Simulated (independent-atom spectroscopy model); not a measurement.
Calculated for a thin film: kinematic factor at the mean atomic weight, Rutherford cross section in the laboratory frame with L'Ecuyer screening, area = atoms × cross section. Energy loss, isotope splitting and nuclear resonances are left out, resolution is ideal, and atoms about as light as the ion give no peak. Conditions: 1.5 MeV ⁴He ions, scattering angle 160°.

Q: Every element of the compound shows at least one peak. Which elements are present, and in what ratio?

```tsv
energy (keV)	relative intensity
922	11.0
1211	22.4
1259	100.0
```

In this model the signal per atom, relative to the largest, is 0.165 for the peak at 922, 0.673 for the peak at 1211, 1.00 for the peak at 1259.

A: Y₃GeS₂. Assignments: 922 S, 1211 Ge, 1259 Y. Intensity over signal per atom gives S 11.0/0.165 ≈ 67, Ge 22.4/0.673 ≈ 33, Y 100.0/1.00 ≈ 100, in the ratio 2 : 1 : 3.
